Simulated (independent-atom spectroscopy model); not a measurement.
## X-ray reflectivity of GaP / Ni / Ru / Rh / Al₂O₃

Simulated: specular X-ray reflectivity by Parratt recursion with Névot-Croce roughness and Henke factors; no beam divergence or background; θ is the grazing angle of incidence, not 2θ. Photon energy 8047.8 eV; layers from the top.

```
layer  density (g/cm³)  thickness (nm)  roughness of its top (nm)
  GaP                4            6.07                       0.67
   Ni              8.8            2.94                       0.83
   Ru            11.58            14.4                       0.44
   Rh            11.34            20.6                       0.17
Al₂O₃             3.95       substrate                       0.92
```

```
θ (°)  log₁₀ R
 0.07    -0.01
 0.09    -0.01
 0.11    -0.01
 0.13    -0.01
 0.15    -0.01
 0.17    -0.02
 0.19    -0.02
 0.21    -0.02
 0.23    -0.02
 0.25    -0.03
 0.27    -0.03
 0.29    -0.04
 0.31    -0.05
 0.33    -0.06
 0.35    -0.07
 0.37    -0.09
 0.39    -0.12
 0.41    -0.16
 0.43    -0.23
 0.45    -0.38
 0.47    -0.70
 0.49    -0.90
 0.51    -1.27
 0.53    -1.46
 0.55    -1.29
 0.57    -1.56
 0.59    -1.93
 0.61    -1.63
 0.63    -1.61
 0.65    -2.01
 0.67    -2.50
 0.69    -2.10
 0.71    -2.05
 0.73    -2.47
 0.75    -3.41
 0.77    -2.71
 0.79    -2.53
 0.81    -2.88
 0.83    -4.60
 0.85    -3.29
 0.87    -2.97
 0.89    -3.24
 0.91    -4.81
 0.93    -3.41
 0.95    -3.00
 0.97    -3.05
 0.99    -3.55
 1.01    -4.21
 1.03    -3.42
 1.05    -3.20
```

The reflectivity stays below one half from 0.45° on. Away from its ends the grid shows 7 minima deeper than 0.02 in log₁₀ R, and log₁₀ R is -3.2 at 1.05°.
